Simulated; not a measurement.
BeS (NiAs type, P6_3/mmc) at seven volumes, plane-wave PAW PBEsol, shape and atoms relaxed at each. One row is withheld.

```
V (Å³/atom)  P (GPa)
-----------  -------
10.976         12.94
11.338             ?
11.699          3.70
12.061          0.00
12.423         -3.21
12.785         -5.98
13.147         -8.38
```

Fit the shown pressures and predict the withheld one.

P = (3/2)B₀(x^(7/2) − x^(5/2))[1 + (3/4)(B′ − 4)(x − 1)] with x = (V₀/V)^(2/3). Least squares on the six rows gives V₀ = 12.061 Å³/atom, B₀ = 115 GPa, B′ = 3.83. At V = 11.338, x = 1.0421 and P = 8.00 GPa. The run itself gave 7.98 GPa.

The start of the workflow was typed in or built on a structure type; neither database checked (COD, Materials Project) lists it. COD files the formula under space group No. 216, so this cell is another polymorph or a model. Its standing as an ambient phase is unchecked. The cell was relaxed with PBEsol under the symmetry of its start. At this level the phase is dynamically unstable (imaginary phonons).

Potentials: the earlier of the program's two PAW sets. The files were generated under PBE; for other functionals the program regenerates the frozen cores, and for LDA and PBEsol the local potential too.
